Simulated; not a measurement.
GeRh in space group Cmcm (No. 63; Ge on 4c, Rh on 4c) at seven volumes, PBE (plane waves, PAW), shape and atoms relaxed at each. One row is withheld.

```
V (Å³/atom)  P (GPa)
-----------  -------
13.738         19.09
14.191         11.48
14.643          5.20
15.096          0.00
15.549             ?
16.002         -7.47
16.455         -9.92
```

Q: Fit the shown pressures and predict the withheld one.

A: P = (3/2)B₀(x^(7/2) − x^(5/2))[1 + (3/4)(B′ − 4)(x − 1)] with x = (V₀/V)^(2/3). Least squares on the six rows gives V₀ = 15.102 Å³/atom, B₀ = 152 GPa, B′ = 6.10. At V = 15.549, x = 0.9807 and P = -4.06 GPa. The run itself gave -4.21 GPa.

A made-up cell: these elements were put on the sites of a structure type; neither database checked (COD, Materials Project) lists it. COD files the formula under space group No. 62, so this cell is another polymorph or a model. Whether it is the stable phase at ambient conditions was not checked. Symmetry was held in the PBE relaxation; whether a distortion lowers the energy is not shown. No spin polarisation was allowed.

Potentials: the later of the program's two PAW sets.
